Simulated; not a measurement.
The cell whose phonons are given is a generated cell of Au: the first start was made by placing the elements on the sites of a structure type, and the end was not matched to a known phase here, so it may be hypothetical. Known forms of Au include space group No. 225.

Phonons of a relaxed structure of Au by density-functional perturbation theory (low response-accuracy setting, no LO–TO term) at Γ and zone-boundary points with q components 0 or ½ of the primitive reciprocal vectors. The numbers are results of PBEsol (plane waves to 420 eV, PAW, scalar-relativistic), not measurements. Γ-centred k-mesh 14×14×14, Fermi–Dirac smearing 0.05 eV. The values are rounded to 5 cm⁻¹; in metals and narrow-gap cells they move by 10 % and more with mesh and smearing.

```xyz
1
Lattice="2.6954 0.0000 0.0000 0.0000 2.6954 0.0000 0.0000 0.0000 2.6954" Properties=species:S:1:pos:R:3 pbc="T T T"
Au     0.0000     0.0000     0.0000
```

Space group Pm-3m (No. 221), simple cubic type.

```
q            wavenumbers (cm⁻¹; i marks imaginary)
-----------  -------------------------------------
Γ                                           0 (×3)
X (½, 0, 0)                          30i (×2), 165
M (½, ½, 0)                          50i, 160 (×2)
R (½, ½, ½)                               155 (×3)
```

It is dynamically unstable: imaginary modes at X (½, 0, 0) (30i cm⁻¹), M (½, ½, 0) (50i cm⁻¹).

Following the mode at M (½, ½, 0): The pattern moves Au by 1.00 (largest amplitude of each element, relative to the largest of all) and lowers the symmetry to P4/nmm (No. 129) in a cell of 2 atoms. On relaxation it does not go back: it reaches I4/mmm (No. 139), AFLOW prototype A_tI2_139_a (A_a), 0.26 eV/atom below the parent; volume -12.4 %.

```cif
data_Au2
_chemical_formula_sum 'Au2'
_space_group_name_H-M_alt 'I4/mmm'
_space_group_IT_number 139
_space_group_name_Hall '-I 4 2'
_cell_length_a 3.45383
_cell_length_b 3.45383
_cell_length_c 2.87731
_cell_angle_alpha 90.000
_cell_angle_beta 90.000
_cell_angle_gamma 90.000
loop_
_atom_site_label
_atom_site_type_symbol
_atom_site_symmetry_multiplicity
_atom_site_Wyckoff_symbol
_atom_site_fract_x
_atom_site_fract_y
_atom_site_fract_z
_atom_site_occupancy
Au1 Au 2 b 0.00000 0.00000 0.50000 1
```
(The calculation used a cell of 1 atom; values per cell refer to that cell.)

Following the mode at X (½, 0, 0) (one member of a degenerate set): The pattern moves Au by 1.00 (largest amplitude of each element, relative to the largest of all) and lowers the symmetry to Pmma (No. 51) in a cell of 2 atoms. On relaxation it does not go back: it reaches P6/mmm (No. 191), AFLOW prototype A_hP1_191_a (A_f, as in Sn), 0.17 eV/atom below the parent; volume -6.6 %.

```cif
data_Au
_chemical_formula_sum 'Au1'
_space_group_name_H-M_alt 'P6/mmm'
_space_group_IT_number 191
_space_group_name_Hall '-P 6 2'
_cell_length_a 2.76998
_cell_length_b 2.76998
_cell_length_c 2.75189
_cell_angle_alpha 90.000
_cell_angle_beta 90.000
_cell_angle_gamma 120.000
loop_
_atom_site_label
_atom_site_type_symbol
_atom_site_symmetry_multiplicity
_atom_site_Wyckoff_symbol
_atom_site_fract_x
_atom_site_fract_y
_atom_site_fract_z
_atom_site_occupancy
Au1 Au 1 a 0.00000 0.00000 0.00000 1
```

No spin polarisation in the result.
